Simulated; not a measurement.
PtSb$_{2}$:
```xyz
6
Lattice="6.7201 0.0000 0.0000 0.0000 6.7201 0.0000 0.0000 0.0000 26.0000" Properties=species:S:1:pos:R:3 pbc="T T F"
Pt     0.0000     0.0000    13.0000
Pt     3.3600     3.3600    13.0000
Sb     0.9628     4.3229    13.0000
Sb     5.7573     2.3972    13.0000
Sb     4.3229     5.7573    13.0000
Sb     2.3972     0.9628    13.0000
```
The layer is periodic in x and y and isolated along z.

Relaxed with PBE.

Task: All from PBE (plane waves, PAW), unless another level is named. Give the electronic character.

Result: metallic.

Task: And the work function?

Result: 4.99 eV.

Task: Give the gap with spin–orbit coupling.

Result: none.

Space group P4/mbm (planar pentagonal (Cairo)-type). The layer was typed in or built on a layer type; whether it exists free-standing was not checked. It is flat by the symmetry kept. The PBE relaxation kept the symmetry of its start; its stability against distortions is not shown here. The run is not spin-polarised. Spin–orbit coupling is left out wherever it is not named.

Potentials: the later of the program's two PAW sets.
